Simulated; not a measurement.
Task: HgF in space group I4/mmm (No. 139; Hg on 4e, F on 4e) is relaxed with the unnamed program at the r²SCAN+D4 level (PAW). What lattice parameters of the conventional cell result?

Result: a = 3.636 Å, c = 10.986 Å.

Task: Give the free coordinates with the occupied sites.

Result: In one choice of origin and axes:

```
atom  site  symmetry       x       y       z
----  ----  --------  ------  ------  ------
Hg      4e       4mm  0.0000  0.0000  0.1152
F       4e       4mm  0.0000  0.0000  0.3109
```

Task: Is it a metal or does it have a gap at this level?

Result: A gap of 1.74 eV, indirect.

The workflow started from a Materials Project entry (that database holds measured and hypothetical structures alike); the Crystallography Open Database files this formula in space group No. 139, but the cells were not matched. Its standing as an ambient phase is unchecked. Symmetry was held in the r²SCAN+D4 relaxation; its stability against distortions is not shown here. Spin–orbit coupling is left out wherever it is not named.

Potentials: the later of the program's two PAW sets.
